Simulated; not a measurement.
A starting guess for TaAs:

```
CELL_PARAMETERS angstrom
      3.53971     0.00000     0.00000
     -1.76986     3.06548     0.00000
      0.00000     0.00000     3.45458
ATOMIC_POSITIONS crystal
  Ta 0.00000 0.00000 0.00000
  As 0.66667 0.33333 0.50000
```

What pressure does DFT-PBEsol with PAW potentials find here?

-13.8 GPa.

Cell and atoms are relaxed under the start's symmetry. What changes?

The volume shrinks by 9.3 % and the energy changes by -85 meV/atom; space group P-6m2. Structure at the end of this first relaxation, on a coarse k-mesh:
```
CELL_PARAMETERS angstrom
      3.37087     0.00000     0.00000
     -1.68543     2.91926     0.00000
      0.00000     0.00000     3.45662
ATOMIC_POSITIONS crystal
  Ta 0.00000 0.00000 0.00000
  As 0.66667 0.33333 0.50000
```

A made-up cell: these elements were put on the sites of a structure type; neither database checked (COD, Materials Project) lists it. It is not the phase usual at ambient conditions (space group No. 109). The cell was relaxed with PBEsol under the symmetry of its start; whether a distortion lowers the energy is not shown. No spin polarisation was allowed. Scalar-relativistic: spin–orbit coupling is off unless named, which matters more the heavier the elements.

Potentials: the later of the program's two PAW sets.
